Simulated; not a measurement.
A starting guess for SiS2:

```yaml
crystal:
  lattice:
    - [-2.80700, 4.79150, 2.77350]
    - [2.80700, -4.79150, 2.77350]
    - [2.80700, 4.79150, -2.77350]
  atoms:
    - { symbol: S, position: [0.88180, 0.79120, 0.67300] }
    - { symbol: S, position: [0.38180, 0.70880, 0.09060] }
    - { symbol: S, position: [0.61820, 0.29120, 0.90940] }
    - { symbol: S, position: [0.11820, 0.20880, 0.32700] }
    - { symbol: Si, position: [0.75000, 0.75000, 0.00000] }
    - { symbol: Si, position: [0.25000, 0.25000, 0.00000] }
```

What pressure and largest force component does plane-wave PAW r²SCAN+D4 find here?

-0.9 GPa and 0.14 eV/Å.

Cell and atoms are relaxed under the start's symmetry. What changes?

The volume shrinks by 1.1 % and the energy changes by -1 meV/atom; space group Ibam. Structure at the end of this relaxation, on a 6×6×6 k-mesh:
```yaml
crystal:
  lattice:
    - [-2.77385, 4.81386, 2.76244]
    - [2.77385, -4.81386, 2.76244]
    - [2.77385, 4.81386, -2.76244]
  atoms:
    - { symbol: S, position: [0.88255, 0.79009, 0.67264] }
    - { symbol: S, position: [0.38255, 0.70991, 0.09247] }
    - { symbol: S, position: [0.61745, 0.29009, 0.90753] }
    - { symbol: S, position: [0.11745, 0.20991, 0.32736] }
    - { symbol: Si, position: [0.75000, 0.75000, 0.00000] }
    - { symbol: Si, position: [0.25000, 0.25000, 0.00000] }
```

Symmetry was held in the r²SCAN+D4 relaxation.

Potentials: the later of the program's two PAW sets.
